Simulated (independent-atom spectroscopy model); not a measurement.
## X-ray reflectivity of GaAs / SiO₂

Simulated: specular X-ray reflectivity by Parratt recursion with Névot-Croce roughness and Henke factors; no beam divergence or background; θ is the grazing angle of incidence, not 2θ. Photon energy 6930.3 eV; layers from the top.

```
layer  density (g/cm³)  thickness (nm)  roughness of its top (nm)
 GaAs             4.89            15.3                       0.82
 SiO₂              2.2       substrate                          1
```

| θ (°) | log₁₀ R |
| --- | --- |
| 0.1 | -0.01 |
| 0.15 | -0.02 |
| 0.2 | -0.02 |
| 0.25 | -0.04 |
| 0.3 | -0.11 |
| 0.35 | -0.28 |
| 0.4 | -0.70 |
| 0.45 | -1.55 |
| 0.5 | -2.09 |
| 0.55 | -1.78 |
| 0.6 | -1.80 |
| 0.65 | -2.07 |
| 0.7 | -2.56 |
| 0.75 | -3.14 |
| 0.8 | -2.99 |
| 0.85 | -2.81 |
| 0.9 | -2.83 |
| 0.95 | -3.05 |
| 1 | -3.44 |
| 1.05 | -3.91 |
| 1.1 | -3.91 |
| 1.15 | -3.72 |
| 1.2 | -3.70 |
| 1.25 | -3.83 |
| 1.3 | -4.12 |
| 1.35 | -4.52 |
| 1.4 | -4.72 |
| 1.45 | -4.61 |
| 1.5 | -4.54 |
| 1.55 | -4.61 |
| 1.6 | -4.81 |
| 1.65 | -5.12 |
| 1.7 | -5.42 |
| 1.75 | -5.47 |
| 1.8 | -5.41 |
| 1.85 | -5.43 |
| 1.9 | -5.56 |
| 1.95 | -5.79 |
| 2 | -6.08 |
| 2.05 | -6.26 |
| 2.1 | -6.29 |
| 2.15 | -6.30 |
| 2.2 | -6.38 |
| 2.25 | -6.56 |
| 2.3 | -6.79 |
| 2.35 | -7.02 |
| 2.4 | -7.15 |
| 2.45 | -7.20 |
| 2.5 | -7.28 |
| 2.55 | -7.41 |

The reflectivity stays below one half from 0.4° on. Away from its ends the grid shows 5 minima deeper than 0.02 in log₁₀ R, and log₁₀ R is -7.4 at 2.55°.
